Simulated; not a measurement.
YB2 (P6/mmm), relaxed with PBE (plane waves, PAW): a = b = 3.2966 Å, c = 3.8556 Å, α = β = 90.00°, γ = 120.00°.

ΔH_f (eV/atom): -0.58

### Question
The same phase is relaxed and computed with r²SCAN in the same code. What are the cell and these values now?

### Answer
a = b = 3.301 Å, c = 3.862 Å, α = β = 90.00°, γ = 120.00°.

- ΔH_f (eV/atom): -0.64

Standing as an ambient phase not checked: YB2, P6/mmm (Y on 1a, B on 2d). All cells were relaxed under the symmetry of their starts (and spin orders); stability against distortions was not tested throughout. Rows with no word on spin ran without spin polarisation. Spin–orbit coupling is left out wherever it is not named.

Potentials: the later of the program's two PAW sets.

The program is a plane-wave DFT code.

Formation energies count from the lowest solids of the elements computed at the same level, not from gases.
